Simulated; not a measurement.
B in space group Cmce (No. 64; B on 8f) at seven volumes, the unnamed program at the LDA level (PAW), shape and atoms relaxed at each. One row is withheld.

```csv
V (Å³/atom),P (GPa)
5.603,31.24
5.788,19.37
5.972,9.03
6.157,0.00
6.342,?
6.526,-14.76
6.711,-20.77
```

Q: Fit the shown pressures and predict the withheld one.

A: P = (3/2)B₀(x^(7/2) − x^(5/2))[1 + (3/4)(B′ − 4)(x − 1)] with x = (V₀/V)^(2/3). Least squares on the six rows gives V₀ = 6.157 Å³/atom, B₀ = 281 GPa, B′ = 3.53. At V = 6.342, x = 0.9805 and P = -7.89 GPa. The run itself gave -7.88 GPa.

A made-up cell: these elements were put on the sites of a structure type; neither database checked (COD, Materials Project) lists it. It is not the phase usual at ambient conditions (space group No. 166). The LDA relaxation kept the symmetry of its start; of distortions, only those at the zone centre were tested.

Potentials: the earlier of the program's two PAW sets. The files were generated under PBE; for other functionals the program regenerates the frozen cores, and for LDA and PBEsol the local potential too.
